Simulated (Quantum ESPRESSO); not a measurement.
Field gradients of CdHClO from the PAW reconstruction of the field gradient on a scalar-relativistic PBE ground state (a modified build of Quantum ESPRESSO, JTH datasets), 30 Ha, k-mesh 7×7×3 through Γ:

```yaml
crystal:
  lattice:
    - [3.73494, 0.00000, 0.00000]
    - [-1.86747, 3.23455, 0.00000]
    - [0.00000, 0.00000, 10.41954]
  atoms:
    - { symbol: Cd, position: [0.66667, 0.33333, 0.49219] }
    - { symbol: Cd, position: [0.33333, 0.66667, 0.99219] }
    - { symbol: H, position: [0.00000, 0.00000, 0.31842] }
    - { symbol: H, position: [0.00000, 0.00000, 0.81842] }
    - { symbol: Cl, position: [0.66667, 0.33333, 0.15574] }
    - { symbol: Cl, position: [0.33333, 0.66667, 0.65574] }
    - { symbol: O, position: [0.00000, 0.00000, 0.41324] }
    - { symbol: O, position: [0.00000, 0.00000, 0.91324] }
```
The geometry is a computed Materials Project entry, not a measured one. It is CdHClO in P6₃mc; whether this form has been observed was not checked. Stability against distortions was not tested. Forces on the atoms reach 0.45 eV/Å at this level.

Vzz is the sum of three terms, each taken along its main axis: the smooth valence density, the ions (nucleus and frozen core) with the augmentation charges of all other spheres, and the all-electron minus smooth density in the atom's own sphere. The split hangs on the datasets.  Cores are frozen. Against all-electron runs on small test molecules, this scheme's |Vzz| missed by −3 to +1 % on H, −3 to −9 % on Cl, −2 to +6 % on O. Cd had no test against all-electron runs.

```
site             smooth valence density  ions and other spheres  own sphere  Vzz (a.u.)
---------------  ----------------------  ----------------------  ----------  ----------
Cd (atoms 1, 2)                   0.118                  -0.139           ?           ?
H (atoms 3, 4)                   -1.350                   1.736           ?           ?
Cl (atoms 5, 6)                  -0.034                   0.050           ?           ?
O (atoms 7, 8)                    0.050                   0.178           ?           ?
```

Complete the blanks.


- Cd (atoms 1, 2), own sphere: 0.646
- Cd (atoms 1, 2), Vzz (a.u.): 0.625
- H (atoms 3, 4), own sphere: -0.004
- H (atoms 3, 4), Vzz (a.u.): 0.382
- Cl (atoms 5, 6), own sphere: 0.196
- Cl (atoms 5, 6), Vzz (a.u.): 0.212
- O (atoms 7, 8), own sphere: 0.715
- O (atoms 7, 8), Vzz (a.u.): 0.943
